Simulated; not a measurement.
## Stress against strain in ZnCu

```
CELL_PARAMETERS angstrom
2.94500 0.00000 0.00000
0.00000 2.94500 0.00000
0.00000 0.00000 2.94500
ATOMIC_POSITIONS crystal
Zn 0.50000 0.50000 0.50000
Cu 0.00000 0.00000 0.00000
```

Atoms are numbered in the order listed.

Conventional cell: a = 2.945 Å, b = 2.945 Å, c = 2.945 Å, α = 90.00°, β = 90.00°, γ = 90.00°. Around Zn (atom 1) lie 8 Cu at 2.55 Å. Cu (atom 2) has 8 Zn at 2.55 Å as nearest neighbours.

The cell comes from COD entry 9008814, which wasn't checked; take it as a given geometry.

Method: DFT, PBEsol, all-electron LAPW, scalar-relativistic.

Sampling and basis: a Γ-centred 14×14×14 k mesh, Fermi–Dirac smearing of 0.05 eV, basis error target 0.5 meV/atom, no spin polarisation.

The strain is applied along the Cartesian axes of the cell as listed (γ is the engineering shear, twice εxy = εyz = εzx). Fractional coordinates are held (clamped ions).

σ is the change of stress from the unstrained cell, whose pressure is -4.75 GPa (positive in compression); in σ tension is positive, so slopes are stress–strain coefficients at that pressure. In a metal the k mesh adds noise.

Only quantities that a quadratic follows smoothly over the whole series are listed; rougher ones are left out.

```
      γ  σxy (GPa)
-0.0200      -2.07
-0.0100      -1.00
 0.0000       0.00
 0.0200       1.68
```

(1) Fit the series and read off the stiffness at zero strain.

(2) One run, at γ = 0.0100, is withheld. Predict its row.

## Answers

(1) Least-squares fits y = p0 + p1 x + p2 x² to the rows give σxy (GPa): p1 = 93.8, p2 = -470. So C44 (clamped ions) = 94 GPa.

(2) The fits give 0.88; the run gave 0.89.

Run times: 5 timed runs behind this (inputs of 2 atoms) took 37 to 96 s of wall time each (median 95 s), on one thread of Arm Neoverse V1 or Arm Neoverse V2. Launch command: `dft run input.yaml --threads 1 --pin off --max-ram 3072MiB --backend cpu --events-out ev --progress --plain --runs-dir out`. The hosts were shared with other jobs. The program was a development build.
